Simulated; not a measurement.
**MgBe₂S₃ and its competing phases**

Level of theory: DFT PBE, scalar-relativistic, plane waves, PAW. Settings: cutoff 420 eV, Γ-centred meshes spaced at most about 0.3 Å⁻¹ (2π included), Gaussian smearing. No spin polarisation.

The zero of energy is the elements' standard structures at the same level; no fitted shifts are applied.

Temperature and zero-point effects are left out. The reference form of S is held partly by dispersion forces, which this level lacks.

The competitors are the elements and 8 reference phases of this chemical system (from databases or known types: BeS, MgBe, MgBe13, MgBe3, MgBeS2, MgS, MgS2, MgS3), relaxed at the same level; other known phases may be missing.

The candidate was reached from: NaNi2O3 type (P-3m1).

```xyz
6
Lattice="3.4032 0.0000 0.0000 -1.7016 2.9473 0.0000 0.0000 0.0000 8.4568" Properties=species:S:1:pos:R:3 pbc="T T T"
Mg    0.0000    0.0000    0.0000
Be    0.0000    1.9649    5.5778
Be    1.7016    0.9824    2.8790
S     0.0000    1.9649    1.6339
S     0.0000    0.0000    4.2284
S     1.7016    0.9824    6.8228
```

Problem. Into what would it decompose?

Solution. Its formation energy is -0.771 eV/atom. The lowest competing mixture at this composition is this:

```json
{"phase": "BeS", "space group": "F-43m (No. 216)", "source": "COD", "share of atoms": "0.6667", "ΔE_f (eV/atom)": "-1.070"}
{"phase": "MgS", "space group": "Fm-3m (No. 225)", "source": "textbook type", "share of atoms": "0.3333", "ΔE_f (eV/atom)": "-1.444"}
```

The mixture lies at -1.195 eV/atom, and the candidate lies 0.42 eV/atom above it. The candidate matches no cell in the subsets of the Crystallography Open Database and the Materials Project at hand. The margin is far too high for a likely synthesis.
